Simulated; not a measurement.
EuO:
```xyz
2
Lattice="0.0000 2.5310 2.5310 2.5310 0.0000 2.5310 2.5310 2.5310 0.0000" Properties=species:S:1:pos:R:3 pbc="T T T"
Eu     0.0000     0.0000     0.0000
O      2.5310     2.5310     2.5310
```
Starting moments (μB, in the order of the atoms Eu O): 7.0 -0.1.

Relaxed with PBE (plane waves, PAW). Indices refer to the conventional cell of Fm-3m, a = b = c = 5.0620 Å, α = β = γ = 90.00°.

### Question
Simulate the powder diffraction pattern (Cu Kα1, λ = 1.54056 Å; lines above 1 %) up to 2θ = 90°.

### Answer
Simulated powder pattern, Cu Kα1, λ = 1.54056 Å (kinematic, ideal powder, no thermal factors, no anomalous dispersion; the 30 strongest lines at most, above 1 %, up to 2θ = 90°):

| 2θ (°) | d (Å) | I/Imax (%) | hkl |
|---|---|---|---|
| 30.56 | 2.923 | 100 | (111) |
| 35.44 | 2.531 | 80 | (200) |
| 50.99 | 1.790 | 55 | (220) |
| 60.62 | 1.526 | 45 | (311) |
| 63.62 | 1.461 | 18 | (222) |
| 74.99 | 1.265 | 8.4 | (400) |
| 83.10 | 1.161 | 19 | (331) |
| 85.77 | 1.132 | 24 | (420) |

The cell was relaxed with PBE under the symmetry of its start. Spin order of the final state: ferromagnetic, chosen from 3 collinear starts compared on coarse meshes (ties went to the first, and starts can fall back to one state), not a proven ground state. Textbook magnetic order: ferromagnetic. Caveat: open 4f shells can settle in a state that is not the lowest. No Hubbard U is applied. Scalar-relativistic: spin–orbit coupling is off unless named, which matters more the heavier the elements.

Potentials: the later of the program's two PAW sets.
